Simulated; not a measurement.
KNbO₃:
```xyz
5
Lattice="3.9926 0.0000 0.0000 0.0000 3.9926 0.0000 0.0000 0.0000 4.2230" Properties=species:S:1:pos:R:3 pbc="T T T"
Nb     1.9963     1.9963     2.0734
O      1.9963     1.9963     0.2397
K      0.0000     0.0000     0.0363
O      1.9963     0.0000     2.2924
O      0.0000     1.9963     2.2924
```

Cartesian axes are those of the cell as given.

Give the high-frequency dielectric tensor and the Born effective charge tensors of the independent atoms from DFPT, DFT-PBE with PAW potentials.


ε∞:
```
5.83  0.00  0.00
0.00  5.83  0.00
0.00  0.00  4.36
```
Z* of atom 1 (Nb), rows: field, columns: displacement, in e:
```
8.89  0.00  0.00
0.00  8.89  0.00
0.00  0.00  5.81
```
Z* of atom 2 (O), rows: field, columns: displacement, in e:
```
-1.41   0.00   0.00
 0.00  -1.41   0.00
 0.00   0.00  -4.45
```
Z* of atom 3 (K), rows: field, columns: displacement, in e:
```
1.14  0.00  0.00
0.00  1.14  0.00
0.00  0.00  1.23
```
Z* of atom 4 (O), rows: field, columns: displacement, in e:
```
-1.73   0.00   0.00
 0.00  -6.89   0.00
 0.00   0.00  -1.30
```

Static charges for comparison (Bader): Nb1 +2.71, O2 -1.14, K3 +0.83, O4 -1.20 e. Born charges measure polarisation by displacement and can exceed these by far.

Space group P4mm. This is a known high-temperature phase of the composition, computed here at zero pressure and temperature. Symmetry was held in the PBE relaxation. At this level the phase is dynamically unstable (imaginary phonons). The run is not spin-polarised. Scalar-relativistic: spin–orbit coupling is off unless named, which matters more the heavier the elements.

Potentials: the later of the program's two PAW sets.
